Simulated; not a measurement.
# AcI2 in the fluorite structure

Level of theory: DFT, PBEsol, scalar-relativistic, no spin polarisation; plane waves to 600 eV with PAW datasets, 8×8×8 k-mesh, Gaussian smearing of 0.05 eV; PAW files: the program's generated set soft_2.

```xyz
3
Lattice="0.0000 3.9310 3.9310 3.9310 0.0000 3.9310 3.9310 3.9310 0.0000" Properties=species:S:1:pos:R:3 pbc="T T T"
Ac    0.0000    0.0000    0.0000
I     1.9655    1.9655    1.9655
I     5.8965    5.8965    5.8965
```

The structure was built from a prototype; whether the compound forms in it isn't claimed.

The cell above was scaled in volume, its shape and atoms being fixed by the lattice's symmetry. Energies are counted from the cell above.

```tsv
V (Å³/atom)	ΔE (meV/atom)	P (GPa)
38.88	7.9	1.61
39.69	2.0	0.76
40.50	0.0	0.02
41.31	1.6	-0.64
42.12	6.2	-1.22
```

(1) What do the points give for the equilibrium volume, the bulk modulus and its pressure derivative (third-order Birch–Murnaghan)?

Answer:

(1) V0 = 40.52 Å³/atom, B0 = 35 GPa, B0′ = 5.6.

B0·V0 = 34.7 GPa × 40.52 Å³ = 8.77 eV/atom sets the scale: near the minimum ΔE ≈ ½ B0 V0 x², with x = V/V0 − 1, and a pressure of 0.3 GPa squeezes the volume by about 1 %. At the ends of the curve: x = −4.1 % predicts 7.2 meV/atom and the run gives 7.9; x = +3.9 % predicts 6.8 meV/atom and the run gives 6.2. The lopsidedness is anharmonic: atoms resist being pushed together more than being pulled apart.

Scalar-relativistic only: spin–orbit splittings of the heavy atoms' levels are missing. The cell is a metal with an odd number of electrons, and spin polarisation wasn't tried.

Timing: 5 of the runs behind this (PBEsol single point; inputs of 3 atoms) took 9.8 to 28 s of wall time each (median 11 s), on 4 threads (processor not recorded). The program was a development build.
